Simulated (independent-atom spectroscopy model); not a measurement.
**Microprobe k-ratios of PrGa**

Material: PrGa, density 6.611 g/cm³ (from a cell in the Crystallography Open Database). k-ratios are calculated against notional pure-element standards by Monte Carlo with 8000 tracks; absorption is included, secondary fluorescence is not, and H to Be give no line.

Beam 20 keV at normal incidence, take-off angle 40°.

```tsv
line	mass share (%)	k-ratio	k / mass fraction	escaping fraction	mean depth (nm)
Pr Lα	66.9	0.645	0.96	0.91	370
Ga Kα	33.1	0.341	1.03	0.94	300
```

Run: 0.59 s of CPU time on 1 thread of Intel(R) Xeon(R) Processor @ 2.60GHz (shared host), peak memory 0.87 GiB. The time includes the standards where they had not yet been cached.
